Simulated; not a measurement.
AlBN2 (chalcopyrite, space group No. 122) at seven volumes, PBEsol in a plane-wave PAW code, shape and atoms relaxed at each. One row is withheld.

```tsv
V (Å³/atom)	P (GPa)	gap on the k-mesh (eV)
7.240	?	?
7.479	18.55	2.52
7.717	8.65	2.62
7.956	-0.01	2.69
8.195	-7.54	2.75
8.434	-14.09	2.79
8.672	-19.77	2.83
```

Question: Fit the shown pressures and predict the withheld one.

Answer: P = (3/2)B₀(x^(7/2) − x^(5/2))[1 + (3/4)(B′ − 4)(x − 1)] with x = (V₀/V)^(2/3). Least squares on the six rows gives V₀ = 7.956 Å³/atom, B₀ = 268 GPa, B′ = 3.64. At V = 7.240, x = 1.0649 and P = 29.99 GPa. The run itself gave 29.84 GPa.

Question: Do the same for the gap.

Answer: A parabola in y = ln(V/V₀) gives E_g = 2.69 + (2.2)y + (-8)y² eV; at y = -0.0943 that is 2.41 eV. The run gave 2.39 eV.

Space group I-42d (chalcopyrite). The start of the workflow was typed in or built on a structure type; neither database checked (COD, Materials Project) lists it. Whether it is the stable phase at ambient conditions was not checked. The PBEsol relaxation kept the symmetry of its start; phonons on a q-mesh show no instability. The volume moved by -19 % from the start of the relaxation.

Potentials: the later of the program's two PAW sets.
